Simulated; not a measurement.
Given:

MnPt:
```yaml
crystal:
  lattice:
    - [4.00563, 0.00000, 0.00000]
    - [0.00000, 4.00563, 0.00000]
    - [0.00000, 0.00000, 3.66434]
  atoms:
    - { symbol: Mn, position: [0.00000, 0.00000, 0.00000] }
    - { symbol: Pt, position: [0.50000, 0.00000, 0.50000] }
    - { symbol: Mn, position: [0.50000, 0.50000, 0.00000] }
    - { symbol: Pt, position: [0.00000, 0.50000, 0.50000] }
```
The run is spin-polarised.

This is the r²SCAN-relaxed structure.

Question: All from r²SCAN in a plane-wave PAW code, unless another level is named. Predict the magnetic order.

Answer: antiferromagnetic.

Space group P4/mmm (L1₀ or tetragonal B2). The workflow started from a Materials Project entry (that database holds measured and hypothetical structures alike); the Crystallography Open Database files this formula in space group No. 123, but the cells were not matched. Its standing as an ambient phase is unchecked. The cell keeps a stress of up to 0.2 GPa. The cell was relaxed with r²SCAN under the symmetry of its start, as lowered by the spin order; whether a distortion lowers the energy is not shown. The final state is antiferromagnetic, chosen from 5 collinear starts compared on coarse meshes (ties went to the first, and starts can fall back to one state), not a proven ground state. Other orbital occupations within this spin state were not tried. For itinerant 3d metals, meta-GGAs of the SCAN family and hybrids are commonly reported to give too large moments. Spin–orbit coupling is left out wherever it is not named.

Potentials: the later of the program's two PAW sets.
